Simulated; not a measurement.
## LuC in the WC-type structure

The computed numbers are results of r²SCAN, scalar-relativistic (no spin polarisation) in a plane-wave PAW code at 500 eV, 12×12×12 k-mesh, Gaussian smearing of 0.05 eV; PAW files: the program's generated set soft_2.

```
CELL_PARAMETERS angstrom
3.50927 0.00000 0.00000
-1.75464 3.03912 0.00000
0.00000 0.00000 2.86002
ATOMIC_POSITIONS crystal
Lu 0.00000 0.00000 0.00000
C 0.66667 0.33333 0.50000
```

The structure was built from a prototype; whether the compound forms in it isn't claimed.

The cell above was scaled in volume, and shape and atoms were relaxed at each volume within its symmetry. Energies are counted from the cell above.

The cell is relaxed to zero pressure at this level.

```
V (Å³/atom)  ΔE (meV/atom)  P (GPa)
      14.64            9.7      5.4
      14.95            2.2      2.5
      15.25            0.0     -0.1
      15.56              ?        ?
      15.86            9.6     -4.7
      16.32           27.2     -7.6
```

Fill in the withheld row.

ΔE (meV/atom): 2.6, P (GPa): -2.5.

What do the points give for the equilibrium volume, the bulk modulus and its pressure derivative (third-order Birch–Murnaghan)?

V0 = 15.23 Å³/atom, B0 = 127 GPa, B0′ = 4.4.

B0·V0 = 126.7 GPa × 15.23 Å³ = 12.04 eV/atom sets the scale: near the minimum ΔE ≈ ½ B0 V0 x², with x = V/V0 − 1, and a pressure of 1.3 GPa squeezes the volume by about 1 %. At the ends of the curve: x = −3.9 % predicts 9.0 meV/atom and the run gives 9.7; x = +7.1 % predicts 30.7 meV/atom and the run gives 27.2. The lopsidedness is anharmonic: atoms resist being pushed together more than being pulled apart.

Spin–orbit coupling, which matters for such heavy elements, is left out. The cell is a metal with an odd number of electrons, and spin polarisation wasn't tried.

Wall times with 2 atoms in the input, where recorded: r2SCAN fixed-volume relaxation (5 runs), 39 to 74 s each; r2SCAN single point, 79 s. They ran on 2 threads of Arm Neoverse N1. Launch command: `dft run input.yaml --threads 2 --pin off --max-ram 2662MiB --backend cpu --events-out ev --progress --plain --runs-dir out`. This isn't a like-for-like benchmark. The hosts were shared, and the program was a development build.
